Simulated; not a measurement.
Computed frozen-phonon scan: hypothetical Pt (diamond)

Starting cell, hypothetical Pt (diamond):

```
Pt
1.0
    0.00000     2.84413     2.84413
    2.84413     0.00000     2.84413
    2.84413     2.84413     0.00000
Pt
2
Direct
  0.25000   0.25000   0.25000
  0.00000   0.00000   0.00000
```

A phonon eigenvector at Γ is frozen into this cell: atom i moves by Q times the vector below, so Q is the largest atomic displacement, in Å. The cell is held. It is one choice among 3 degenerate patterns.

```csv
atom,x,y,z
Pt1,0.000,0.000,1.000
Pt2,0.000,0.000,-1.000
```

The numbers are results of PBEsol (plane waves to 420 eV, PAW, scalar-relativistic), not measurements. k mesh 14×14×14 (Γ-centred), Fermi-Dirac smearing 0.05 eV. The energy includes the smearing's −TS. Stress and pressure are positive under compression. With partly filled bands, energies and forces of such displacements shift with the k mesh and the smearing. Pt is run without spin polarisation. Pt was placed on the diamond prototype; in this space group it isn't among the measured cells at hand, so it is a hypothetical phase, unless it forms under other conditions; the measured ambient cells at hand have space group No. 225. Pt was relaxed with its symmetry unable to fall, and the structure is a saddle: phonons at the zone boundary come out imaginary, so a single well for this Γ mode doesn't make it stable. Spin-orbit coupling is left out, though Pt is heavy. ΔE is measured from the undisplaced structure.

| Q (Å) | ΔE (meV/cell) | −dE/dQ from forces (eV/Å) | P (GPa) |
|---|---|---|---|
| -0.100 | 225 | 4.347 | 2.9 |
| -0.083 | 158 | 3.704 | 2.1 |
| -0.067 | 102 | 3.016 | 1.3 |
| -0.050 | 58 | 2.291 | 0.7 |
| -0.033 | 26 | 1.540 | 0.3 |
| -0.017 | 6 | 0.772 | 0.1 |
| 0.000 | 0 | 0.000 | 0.0 |
| 0.017 | 6 | -0.772 | 0.1 |
| 0.033 | 26 | -1.540 | 0.3 |
| 0.050 | 58 | -2.291 | 0.7 |
| 0.067 | 102 | -3.016 | 1.3 |
| 0.083 | 158 | -3.704 | 2.1 |
| 0.100 | 225 | -4.347 | 2.9 |

Derived quantities:

```
Property                                                                                                             Result
-----------------------------------------------------------  --------------------------------------------------------------
Energy at Q = 0.100 Å                                                                                          225 meV/cell
Space group of the distorted cell                                                         Imma (No. 74), lowered from Fd-3m
Symmetry of the curve                                                                         even: the same for both signs
Shape of the curve                                           a single well with its minimum at or next to zero displacement
Harmonic wavenumber from the curvature (finite differences)                                                        180 cm⁻¹
Wavenumber by perturbation theory (DFPT)                                                                           180 cm⁻¹
```

The 13 points together took roughly 3 core-minutes.

(A displaced cell: forces are minus the slopes of the energy, force constants its curvatures, and phonons follow from these.)
